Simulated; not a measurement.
A starting guess for C:

```
CELL_PARAMETERS angstrom
      2.60500     0.00000     0.00000
     -1.30250     2.25600     0.00000
      0.00000     0.00000     2.80100
ATOMIC_POSITIONS crystal
  C  0.50000 0.00000 0.00000
  C  0.00000 0.50000 0.66667
  C  0.50000 0.50000 0.33333
```

**Question.** What pressure does plane-wave PAW r²SCAN find here?

**Answer.** -1.7 GPa.

**Question.** Cell and atoms are relaxed under the start's symmetry. What changes?

**Answer.** The volume shrinks by 0.4 % and the energy changes by 0 meV/atom; space group P6_222. Structure at the end of this first relaxation, on a coarse k-mesh:
```
CELL_PARAMETERS angstrom
      2.60049     0.00000     0.00000
     -1.30025     2.25209     0.00000
      0.00000     0.00000     2.79963
ATOMIC_POSITIONS crystal
  C  0.50000 0.00000 0.00000
  C  0.00000 0.50000 0.66667
  C  0.50000 0.50000 0.33333
```

The start of the workflow was typed in or built on a structure type; neither database checked (COD, Materials Project) lists it. It is not the phase usual at ambient conditions (space group No. 194, 227). Symmetry was held in the r²SCAN relaxation; whether a distortion lowers the energy is not shown.

Potentials: the earlier of the program's two PAW sets. The files were generated under PBE; for other functionals the program regenerates the frozen cores, and for LDA and PBEsol the local potential too.
